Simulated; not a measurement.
CaTiO3:
```yaml
crystal:
  lattice:
    - [3.80358, 0.00000, 0.00000]
    - [0.00000, 3.80358, 0.00000]
    - [0.00000, 0.00000, 3.80358]
  atoms:
    - { symbol: Ca, position: [0.50000, 0.50000, 0.50000] }
    - { symbol: Ti, position: [0.00000, 0.00000, 0.00000] }
    - { symbol: O, position: [0.00000, 0.00000, 0.50000] }
    - { symbol: O, position: [0.00000, 0.50000, 0.00000] }
    - { symbol: O, position: [0.50000, 0.00000, 0.00000] }
```

Cartesian axes are those of the cell as given.

Problem. Give the high-frequency dielectric tensor and the Born effective charge tensors of the independent atoms from DFPT, plane-wave PAW LDA.

Solution. 
ε∞:
```
6.28  0.00  0.00
0.00  6.28  0.00
0.00  0.00  6.28
```
Z* of atom 1 (Ca), rows: field, columns: displacement, in e:
```
2.58  0.00  0.00
0.00  2.58  0.00
0.00  0.00  2.58
```
Z* of atom 2 (Ti), rows: field, columns: displacement, in e:
```
7.28  0.00  0.00
0.00  7.28  0.00
0.00  0.00  7.28
```
Z* of atom 3 (O), rows: field, columns: displacement, in e:
```
-2.05   0.00   0.00
 0.00  -2.05   0.00
 0.00   0.00  -5.76
```

Born charges measure polarisation by displacement and can exceed static charges by far.

Space group Pm-3m (cubic perovskite). The workflow started from an entry of the Crystallography Open Database (COD), which files this formula under 5 space groups. Its standing as an ambient phase is unchecked. Symmetry was held in the LDA relaxation. At this level the phase is dynamically unstable (imaginary phonons). The run is not spin-polarised.

Potentials: the later of the program's two PAW sets.
